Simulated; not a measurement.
MgSe (rock salt), relaxed and computed with several functionals (plane waves, PAW). Much of their spread follows the volume that each gives.

```csv
functional,V (Å³/atom),B₀ by P(V) fit (GPa)
PBE,20.89,60.6
r²SCAN,20.48,66.2
PBEsol,20.23,?
HSE06,20.41,66.2
```

Q: Fit a straight line to ln B₀ against ln V and predict the withheld value.

A: Least squares on the 3 shown rows: ln B₀ = -4.03 × ln V + (16.354), with a scatter of 1 %. For PBEsol this gives 69.1. The run itself gave 64.7, outside the scatter: the line misses something about this case.

All cells were relaxed under the symmetry of their starts (and spin orders); stability against distortions was not tested throughout. Scalar-relativistic: spin–orbit coupling is off unless named, which matters more the heavier the elements.

Potentials: the later of the program's two PAW sets.

The program is a plane-wave DFT code.
